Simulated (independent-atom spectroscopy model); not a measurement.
Simulated for a thin foil from relativistic binary-encounter-Bethe cross sections with tabulated yields, Coster-Kronig feeding and branching; no absorption or detector response. Only a fixed set of main lines is modelled (Kα, Kβ; from Sc Lℓ, Lη, Lα, Lβ1-4,6,15, Lγ1-3; from Gd Mα and Mβ, which are rough), and Siegbahn partners within 80 eV are merged at their weighted mean. Lines under 0.5 % are left out. Conditions: 80 keV beam, spectrum up to 10 keV.

**Question.** Every element of the compound shows at least one peak. Which elements are present, and in what ratio?

```
energy (keV)  relative intensity
       1.405                77.3
       1.449                26.4
       2.050               100.0
       2.127                46.5
       2.905                 2.3
       3.112                0.71
       3.286                62.5
       3.487                24.4
       3.559                 6.3
       3.714                 6.9
       3.922                 2.7
       4.160                 1.2
       6.151                 2.3
       6.944                53.1
       7.058                0.61
       7.745                 4.3
       7.811                22.8
       7.909                0.54
       7.939                 5.9
       8.189                 9.0
       8.266                 2.6
       9.088                 4.0
       9.362                 5.3
       9.412                 2.5
       9.443                46.4
```

In this model the signal per atom, relative to the largest, is 0.773 for the peak at 1.405, 1.00 for the peak at 2.050, 0.625 for the peak at 3.286.

**Answer.** ErInPt. Assignments: 1.405 Er Mα1,2, 1.449 Er Mβ, 2.050 Pt Mα1,2, 2.127 Pt Mβ, 2.905 In Lℓ, 3.112 In Lη, 3.286 In Lα1,2, 3.487 In Lβ1, 3.559 In Lβ3,4, 3.714 In Lβ2,15, 3.922 In Lγ1, 4.160 In Lγ2,3, 6.151 Er Lℓ, 6.944 Er Lα1,2, 7.058 Er Lη, 7.745 Er Lβ4, 7.811 Er Lβ1, 7.909 Er Lβ6, 7.939 Er Lβ3, 8.189 Er Lβ2,15, 8.266 Pt Lℓ, 9.088 Er Lγ1, 9.362 Pt Lα2, 9.412 Er Lγ2,3, 9.443 Pt Lα1. Intensity over signal per atom gives Er 77.3/0.773 ≈ 100, Pt 100.0/1.00 ≈ 100, In 62.5/0.625 ≈ 100, in the ratio 1 : 1 : 1.
